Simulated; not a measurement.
Rb (bcc (W type), space group No. 229) at seven volumes, the unnamed program at the PBEsol level (PAW), scaled uniformly. One row is withheld.

```
V (Å³/atom)  P (GPa)
-----------  -------
78.738             ?
81.334          0.21
83.930          0.10
86.526          0.00
89.121         -0.08
91.717         -0.15
94.313         -0.22
```

### Question
Fit the shown pressures and predict the withheld one.

### Answer
P = (3/2)B₀(x^(7/2) − x^(5/2))[1 + (3/4)(B′ − 4)(x − 1)] with x = (V₀/V)^(2/3). Least squares on the six rows gives V₀ = 86.618 Å³/atom, B₀ = 3.0 GPa, B′ = 3.56. At V = 78.738, x = 1.0657 and P = 0.34 GPa. The run itself gave 0.33 GPa.

Space group Im-3m (bcc (W type)). The cell was relaxed with PBEsol under the symmetry of its start.

Potentials: the earlier of the program's two PAW sets. The files were generated under PBE; for other functionals the program regenerates the frozen cores, and for LDA and PBEsol the local potential too.
